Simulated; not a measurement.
Consider the following.

CoC6:
```yaml
crystal:
  lattice:
    - [0.00000, 3.73545, -2.16772]
    - [0.00000, 3.73545, 2.16772]
    - [3.52676, 0.00000, 0.00000]
  atoms:
    - { symbol: C, position: [0.00320, 0.99680, 0.00000] }
    - { symbol: C, position: [0.00592, 0.65792, 0.00000] }
    - { symbol: C, position: [0.34212, 0.32647, 0.00000] }
    - { symbol: C, position: [0.34208, 0.99408, 0.00000] }
    - { symbol: C, position: [0.67353, 0.65788, 0.00000] }
    - { symbol: C, position: [0.67304, 0.32696, 0.00000] }
    - { symbol: Co, position: [0.27590, 0.72410, 0.50000] }
```
The run is spin-polarised; directions of the spins, atom by atom: 0 0 0 0 0 0 ↑.

This is the r²SCAN-relaxed structure.

Question: All from r²SCAN (plane waves, PAW), unless another level is named. Predict the electronic character.

Answer: metallic (no gap).

Question: And the density of states at the Fermi level?

Answer: 0.23 states/eV per atom (mean over ±0.08 eV).

Question: Give the formation energy from the elements (no fitted shifts).

Answer: 0.43 eV/atom.

Space group Amm2. The start of the workflow was typed in or built on a structure type; neither database checked (COD, Materials Project) lists it. Its standing as an ambient phase is unchecked. The r²SCAN relaxation kept the symmetry of its start; its stability against distortions is not shown here. Spin order of the final state: ferromagnetic, the only order run, not a proven ground state. The cell computed holds one magnetic atom, so no antiferromagnetic order was within reach. Its formation energy is positive at this level, so the cell may be metastable or incomplete. Other orbital occupations within this spin state were not tried. The references are the lowest solids computed at this level, not always the standard phases.

Potentials: the earlier of the program's two PAW sets. The files were generated under PBE; for other functionals the program regenerates the frozen cores, and for LDA and PBEsol the local potential too.
